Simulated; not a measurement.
Al2Ru: B on the Al sites

These are results of DFT PBE, scalar-relativistic, plane waves, PAW, not measurements. Settings: 420 eV cutoff, 10×8×10 k-mesh, Gaussian smearing of 0.10 eV, no spin polarisation.

The relaxed crystal:

```
CELL_PARAMETERS angstrom
-3.14971 -3.14971 0.00000
-3.14971 3.14971 0.00000
1.57486 1.57486 -4.23724
ATOMIC_POSITIONS crystal
Al 0.84064 0.50000 0.68128
Al 0.34064 0.00000 0.68128
Al 0.15936 0.50000 0.31872
Al 0.65936 0.00000 0.31872
Ru 0.50000 0.50000 0.00000
Ru 0.00000 0.00000 0.00000
```

B takes some of the 4 Al sites (atoms counted from 1 in the order above); cell and atoms are relaxed within the symmetry of each ordered start. The mixing energy is per mixed site over the two end members in this structure and cell, which needn't be the stable phases, so a gain doesn't show that the mixture is stable. These are small ordered cells, not random alloys. Gaps are Kohn–Sham gaps over the whole zone.

End members: Al2Ru at 14.01 Å³/atom and B2Ru at 8.61 Å³/atom.

Q: Do Al and B mix with a gain or a cost in energy here?

A: It depends on the fraction and the order: 194.0 meV/site at x = 0.250 (sites 4), -59.3 meV/site at x = 0.500 (sites 1 2), 408.7 meV/site at x = 0.500 (sites 1 3), 205.8 meV/site at x = 0.750 (sites 2 3 4).

Q: How well does Vegard's rule hold for the volume?

A: The excess over the straight line is +1.96 % at x = 0.250, +0.15 % at x = 0.500, +0.60 % at x = 0.500, -0.24 % at x = 0.750.

Cost: 6 runs of about 18 core-minutes in all, on Arm Neoverse V1 (shared hosts).